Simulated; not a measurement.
**CsCl-type AcTe**

Computed with an electronic-structure code (plane waves, PAW, 600 eV cutoff): PBEsol, scalar-relativistic, no spin polarisation, 8×8×8 k-mesh, Gaussian smearing of 0.05 eV; PAW files: the program's generated set soft_2.

```cif
data_structure
_symmetry_space_group_name_H-M 'P 1'
_symmetry_Int_Tables_number 1
_cell_length_a 3.9993
_cell_length_b 3.9993
_cell_length_c 3.9993
_cell_angle_alpha 90.000
_cell_angle_beta 90.000
_cell_angle_gamma 90.000
_cell_volume 63.97
loop_
_atom_site_label
_atom_site_type_symbol
_atom_site_fract_x
_atom_site_fract_y
_atom_site_fract_z
_atom_site_occupancy
Ac1 Ac 0.00000 0.00000 0.00000 1
Te1 Te 0.50000 0.50000 0.50000 1
```

The structure was built from a prototype; whether the compound forms in it isn't claimed.

The cell is relaxed to zero pressure at this level.

```yaml
Space_group: Pm-3m (No. 221)
Volume: 31.98 Å³/atom
Band_gap: zero (metallic)
Density_of_states_at_the_Fermi_level: 1.2 states/(eV·atom)
f_electrons_orthogonalised_atomic_orbitals: Ac 0.49
Formation_energy_from_the_elements_0_K_uncorrected: -1.45 eV/atom
Bulk_modulus_Birch–Murnaghan: 59 GPa
Pressure_derivative_B0′: 3.9
```

With 37 valence electrons in the calculation's cell and no magnetic order, the bands, two electrons each, can't all be full or empty: band theory demands a metal. A formal count (Ac³⁺, Te²⁻) leaves 1 electron a formula unit beyond the anions' closed shells. It goes into the bands above the anion p states, which fits the metal found.

These numbers lack spin–orbit coupling. Spin polarisation wasn't tried.

Run times: 5 of the runs behind this (PBEsol single point; inputs of 2 atoms) took 1.7 to 7 s of wall time each (median 2.2 s), on 4 threads of Arm Neoverse V1. Launch command: `dft run input.yaml --threads 4 --pin off --max-ram 4096MiB --backend cpu --events-out ev --progress --plain --runs-dir out`. The hosts were shared, and the program was a development build.
